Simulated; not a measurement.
Input:

Input:
```yaml
crystal:
  lattice:
    - [0.0, 3.2892084001, 3.2892084001]
    - [3.2892084001, 0.0, 3.2892084001]
    - [3.2892084001, 3.2892084001, 0.0]
  atoms:
    - { symbol: K, position: [0.0, 0.0, 0.0] }
kpoints:
  mp_grid: { grid: [11, 11, 11] }
basis: { xc_grid: 2 }
hamiltonian:
  xc: pbesol
  pseudopotentials: { kind: paw }
scf:
  occupations: { method: gaussian, width: 0.1 }
relax:
  f_tol: 0.01
  max_steps: 60
  cell: { stress_tol: 0.004 }
output: { eigenvalues: true }
```

Output (shortened):

```
Pseudopotential: K, paw, valence charge 9
Functional definition: PBEsol
Crystal: 1 atoms, lattice volume = 71.171 Å³
Basis set: ecut = 420 eV, 1411 PW (Γ), exchange–correlation on 64×64×64 points (8 copies of the dense FFT grid, shifted against one another)
Bands: 9, of which v1, the nominal top of the filled ones, is band 5 counted from 1 (4 counted from 0)
Symmetry: 48 space group operations
Space group: Fm-3m (ITA 225), of the structure as read, at distance tolerance 4.1e-5 Å
k-points: 56 of 1331
SCF iter   1: F=—  HF=-1516.029686 eV  |F-HF|=—  |Δ(HF+E_count)|=         —  Δρ=1.19e-3  dr2=4.38e-4  ethr=1.77e-3  ⟨swp⟩=5.0  Hψ=3654  notcnv=0
preconditioner: auto → Kerker (q_TF=auto, 1.933 Å⁻¹)
SCF iter   2: F=—  HF=-1516.029294 eV  |F-HF|=—  |Δ(HF+E_count)|=   3.92e-4  Δρ=5.11e-4  dr2=4.95e-5  ethr=4.87e-6  ⟨swp⟩=2.2  Hψ=1174  notcnv=0
SCF iter   3: F=—  HF=-1516.029306 eV  |F-HF|=—  |Δ(HF+E_count)|=   1.21e-5  Δρ=1.66e-4  dr2=7.40e-6  ethr=5.51e-7  ⟨swp⟩=1.2  Hψ=503  notcnv=0
SCF iter   4: F=—  HF=-1516.029309 eV  |F-HF|=—  |Δ(HF+E_count)|=   3.47e-6  Δρ=1.96e-5  dr2=5.48e-7  ethr=8.22e-8  ⟨swp⟩=1.8  Hψ=554  notcnv=0
iter 5 did not close the SCF: its close was put off for the readings that it lacked (scf_convergence_deferred on its scf_iter line)
SCF iter   5: F=-1516.029309 eV  HF=-1516.029309 eV  |F-HF|=9.96e-9  |Δ(HF+E_count)|=   1.25e-7  Δρ=4.93e-6  dr2=2.23e-8  ethr=6.09e-9  ⟨swp⟩=2.1  Hψ=620  notcnv=0
SCF iter   6: F=-1516.029309 eV  HF=-1516.029309 eV  |F-HF|=6.18e-10  |Δ(HF+E_count)|=   1.33e-8  Δρ=1.09e-6  dr2=1.04e-9  ethr=2.48e-10  ⟨swp⟩=1.9  Hψ=1809  notcnv=0
SCF 1 converged in 6 iterations: F = -1516.029309 eV  dr2 = 1.04e-9
relax step   1: F+E_penalty+E_count = -1516.02930929 eV  Δ(F+E_penalty+E_count) = +0.000e0 eV  max|allowed force component| = 0.000e0 eV/Å  Δτ_max = 0.0000 Å  P = -0.004 GPa  Ω = 71.171 Å³  (6 SCF iters, dr2 threshold 1.00e-7 eV, accepted)
Crystal: 1 atoms, lattice volume = 71.171 Å³
iter 1 solved again at ethr=2.05e-7 eV; its pass at ethr=3.10e-3 eV (dr2=1.85e-5 eV) is discarded
SCF iter   1: F=—  HF=-1516.029309 eV  |F-HF|=—  |Δ(HF+E_count)|=         —  Δρ=1.03e-6  dr2=8.86e-10  ethr=2.05e-7  ⟨swp⟩=3.3  Hψ=5226  notcnv=0
preconditioner: auto → Kerker (q_TF=auto, 1.933 Å⁻¹)
SCF iter   2: F=—  HF=-1516.029309 eV  |F-HF|=—  |Δ(HF+E_count)|=   4.11e-8  Δρ=7.12e-7  dr2=4.82e-10  ethr=9.84e-12  ⟨swp⟩=2.4  Hψ=811  notcnv=0
SCF iter   3: F=—  HF=-1516.029309 eV  |F-HF|=—  |Δ(HF+E_count)|=  3.67e-10  Δρ=5.27e-7  dr2=1.02e-10  ethr=5.35e-12  ⟨swp⟩=2.0  Hψ=723  notcnv=0
SCF iter   4: F=—  HF=-1516.029309 eV  |F-HF|=—  |Δ(HF+E_count)|=  2.25e-11  Δρ=2.35e-7  dr2=2.93e-11  ethr=1.13e-12  ⟨swp⟩=2.0  Hψ=673  notcnv=0
SCF iter   5: F=—  HF=-1516.029309 eV  |F-HF|=—  |Δ(HF+E_count)|=  2.27e-13  Δρ=3.88e-8  dr2=1.08e-12  ethr=3.25e-13 (applied; sched 1.00e-12)  ⟨swp⟩=2.0  Hψ=709  notcnv=0
SCF iter   6: F=—  HF=-1516.029309 eV  |F-HF|=—  |Δ(HF+E_count)|=  1.36e-12  Δρ=1.98e-8  dr2=1.17e-13  ethr=1.20e-14 (applied; sched 1.00e-12)  ⟨swp⟩=2.0  Hψ=626  notcnv=0
SCF iter   7: F=-1516.029309 eV  HF=-1516.029309 eV  |F-HF|=0.00e0  |Δ(HF+E_count)|=  4.55e-13  Δρ=4.32e-9  dr2=7.41e-15  ethr=1.00e-12  ⟨swp⟩=3.2  Hψ=1258  notcnv=0
SCF 2 converged in 7 iterations: F = -1516.029309 eV  dr2 = 7.41e-15
relax step   2: F+E_penalty+E_count = -1516.02930929 eV  Δ(F+E_penalty+E_count) = -1.810e-10 eV  max|allowed force component| = 0.000e0 eV/Å  Δτ_max = 0.0000 Å  P = -0.003 GPa  Ω = 71.171 Å³  stress off target by 3.50e-3 GPa  SCF on the basis re-selected at …
basis re-selected at this cell: Δ(F+E_penalty+E_count) = -1.810e-10 eV, ΔP = +0.000 GPa vs the last step
SCF converged after 7 iterations
Free energy (F): -1516.029309 eV
Harris-Foulkes:  -1516.029309 eV  (|F-HF|=0.00e0)
Internal energy: -1516.024913 eV  (E = F + TS)
E sigma→0 (E₀):  -1516.027111 eV
Entropy (-TS):   -0.004397 eV (-4.397 meV/atom)
Fermi energy:    1.865536 eV
--- Per-component energies (eV) ---
  E_band       = -141.207973
  E_kinetic    = 251.958091
  E_local      = -747.439358  (includes V_loc(G=0)·N_el)
  E_nonlocal   = 13.829063
  E_hartree    = 265.777030
  E_xc         = -131.988022
  E_vxc        = -161.690263  (∫ρ·V_xc dr)
  E_paw        = -761.815309  (= ΣΔE_a)
  E_vpaw       = -29.419561  (= ΣTr[D̂ρ^β])
  E_aug_tail   = -0.000003  (compensation charges beyond the density's cutoff)
  E_ewald      = -406.454290
  E_core_change = 0.107885  (= ΣΔE_core)
  E_smearing   = -0.004397  (= −TS)
  E_closure    =  0.000000  (closes the sum)
  Σ components = -1516.029309   (vs F -1516.029309, Δ=0.00e0)
  [band-id]    e_kinetic+e_local+e_nonlocal+2·e_hartree+e_vxc+e_vpaw+e_augmentation_tail = -141.207971   (vs E_band -141.207973, Δ=2.27e-6)
--- Forces (eV/Å), atoms counted from 1 ---
  atom   1  K      0.00000000     0.00000000     0.00000000
  max |Σ_I F_I| component: 0.0 eV/Å
--- Stress (GPa, compression-positive) ---
       -0.003497       0.000000       0.000000
        0.000000      -0.003497       0.000000
        0.000000       0.000000      -0.003497
  P = ⅓ Tr σ = -0.0035 GPa (-0.035 kbar)
--- Band table (eV; the first three rows and the last of 56) ---
  k-point 0: bands = ["-30.1216", "-13.6328", "-13.6328", "-13.6328", "-0.3596", "6.0823", "6.0823", "6.0823", "7.3439"]
  k-point 1: bands = ["-30.1212", "-13.6389", "-13.6337", "-13.6337", "-0.2598", "5.8090", "6.1210", "6.1210", "7.2560"]
  k-point 2: bands = ["-30.1203", "-13.6553", "-13.6359", "-13.6359", "0.0341", "5.1798", "6.1767", "6.1767", "7.1453"]
  k-point 55: bands = ["-30.1157", "-13.6849", "-13.6807", "-13.6596", "3.1538", "3.5506", "3.6392", "5.1029", "7.5669"]
--- Relaxed structure (1 steps of the walk, 1 accepted, 1 SCFs on fresh bases) ---
  F+E_penalty+E_count = -1516.02930929 eV   max|allowed force component| = 0.000e0 eV/Å   (the final SCF, on the basis selected at the relaxed cell)
  cell:  # Å, volume = 71.1712 Å³
    - [0.0, 3.2892084001, 3.2892084001]
    - [3.2892084001, 0.0, 3.2892084001]
    - [3.2892084001, 3.2892084001, 0.0]
  atoms:
    - { symbol: K, position: [0.0, 0.0, 0.0] }
```

Cost: very roughly 4 core-seconds on shared cores.

The workflow started from a Materials Project entry (that database holds measured and hypothetical structures alike); the Crystallography Open Database copy checked does not list it. It is not the phase usual at ambient conditions (space group No. 229). The PBEsol relaxation kept the symmetry of its start; its stability against distortions is not shown here.

Potentials: the later of the program's two PAW sets.

The program is a plane-wave DFT code.
